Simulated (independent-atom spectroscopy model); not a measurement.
Model calculation of the angle-resolved photoelectron peak ratio of a uniform film on a substrate, with effective attenuation lengths from TPP-2M inelastic mean free paths (nominal band gaps) corrected for elastic scattering by the single-scattering albedo, Dirac-Hartree-Slater cross sections, magic-angle geometry in the dipole approximation. Angles are from the surface normal. Film B₄C (2.34 g/cm³) on SiO₂ (2.2 g/cm³), photon energy 1486.7 eV, peaks B 1s (film) and O 1s (substrate).

Attenuation lengths: 2.95 nm for the film peak in the film, 2.28 nm for the substrate peak in the film and 2.59 nm in the substrate.

Task: The model is R = R∞·[1 − exp(−d/(L_f cos θ))]/exp(−d/(L_s cos θ)), with L_f and L_s the lengths of the film and substrate peaks in the film, and R∞ = 0.4355 the ratio of the two bulk signals. How thick is the film?

```tsv
emission angle (°)	film/substrate ratio
0	0.0695
10	0.0707
20	0.0745
30	0.0817
40	0.0940
45	0.103
50	0.115
55	0.132
```

Result: d = 0.42 nm. At normal emission 1 − exp(−d/L_f) = 0.133 and exp(−d/L_s) = 0.832, which gives R ≈ 0.0695.
